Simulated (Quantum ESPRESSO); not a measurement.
```xyz
4
Lattice="1.9716 1.1383 7.2974 -1.9716 1.1383 7.2974 0.0000 -2.2767 7.2974" Properties=species:S:1:pos:R:3 pbc="T T T"
K      0.0000     0.0000     0.0000
Lu     0.0000     0.0000    10.9461
S      0.0000     0.0000    16.7921
S      0.0000     0.0000     5.1000
```
The cell comes from the Materials Project (a computed structure). It is KLuS2 in R-3m; whether this form has been observed was not checked. Stability against distortions was not tested. Forces on the atoms reach 0.28 eV/Å at this level. The run has no spin polarisation.

A lattice sum over point charges, one formal value an element (K +1, Lu +3, S -2), with no Sternheimer factor, costs far less than a self-consistent run. Taken along the main axis of each site's self-consistent tensor, it gives:

| site | V along that axis, point charges (a.u.) |
|---|---|
| K (atom 1) | -0.007 |
| Lu (atom 2) | -0.009 |
| S (atoms 3, 4) | -0.003 |

Q: How do the values of a PBE PAW density (pw.x of a modified build of Quantum ESPRESSO, JTH datasets) with the all-electron reconstruction of Petrilli and co-workers compare?

A: 
```tsv
site	Vzz, PAW (a.u.)	PAW over point charges
K	-0.224	34
Lu	0.368	-42
S	-0.031	–
```
Along that axis the sign differs on Lu.  Cores are frozen. Against all-electron runs on small test molecules, this scheme's |Vzz| missed by +10 % on K, −3 % on S. Lu had no test against all-electron runs. Spin–orbit coupling is left out, a limit on Lu.
